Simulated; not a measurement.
ZrCl4:
```yaml
crystal:
  lattice:
    - [6.14406, 0.00000, 0.00000]
    - [0.00000, 7.14622, 0.00000]
    - [-1.99611, 0.00000, 5.73754]
  atoms:
    - { symbol: Zr, position: [0.00000, 0.83110, 0.75000] }
    - { symbol: Zr, position: [0.00000, 0.16890, 0.25000] }
    - { symbol: Cl, position: [0.73711, 0.37299, 0.00951] }
    - { symbol: Cl, position: [0.26289, 0.62701, 0.99049] }
    - { symbol: Cl, position: [0.26289, 0.37299, 0.49049] }
    - { symbol: Cl, position: [0.73711, 0.62701, 0.50951] }
    - { symbol: Cl, position: [0.23458, 0.88938, 0.49596] }
    - { symbol: Cl, position: [0.76542, 0.11062, 0.50404] }
    - { symbol: Cl, position: [0.76542, 0.88938, 0.00404] }
    - { symbol: Cl, position: [0.23458, 0.11062, 0.99596] }
```

Relaxed with LDA. Special points in fractions of this cell's reciprocal vectors: Γ (0.000, 0.000, 0.000); Z (0.000, 0.500, 0.000); D (0.000, 0.500, 0.500); B (0.000, 0.000, 0.500); A (-0.500, 0.000, 0.500); E (-0.500, 0.500, 0.500); C2 (-0.500, 0.500, 0.000); Y2 (-0.500, 0.000, 0.000).

Task: List the band energies nearest the valence-band maximum at these points for the unnamed program at the LDA level (PAW).

Result: In eV from the valence-band maximum; about four levels below and three above (degenerate sets whole), none deeper than 8.9 eV; points with the same levels are listed once.

```csv
k,below,above
Γ,-0.32 -0.27 -0.05 0.00,3.38 3.58 3.82
Z,-0.44 -0.42 -0.31 -0.30,3.51 3.74 3.79
D,-0.54 -0.54 -0.36 -0.36,3.59 3.59 3.89 3.89
B,-0.39 -0.39 -0.18 -0.18,3.48 3.48 3.84 3.84
A,-0.61 -0.61 -0.04 -0.04,3.36 3.36 3.73 3.73
E,-0.34 -0.34 -0.21 -0.21,3.53 3.53 3.74 3.74
C2,-0.54 -0.50 -0.39 -0.25,3.44 3.75 3.77
Y2,-0.39 -0.37 -0.36 -0.32,3.63 3.64 3.67
```

Space group P2/c. The workflow started from a Materials Project entry (that database holds measured and hypothetical structures alike); the Crystallography Open Database files this formula in space group No. 13, but the cells were not matched. Whether it is the stable phase at ambient conditions was not checked. The cell was relaxed with LDA under the symmetry of its start; whether a distortion lowers the energy is not shown. The run is not spin-polarised. A crystal of weakly bound chains computed without a dispersion correction: the cell and the soft elastic constants depend strongly on that. Scalar-relativistic: spin–orbit coupling is off unless named, which matters more the heavier the elements.

Potentials: the later of the program's two PAW sets.
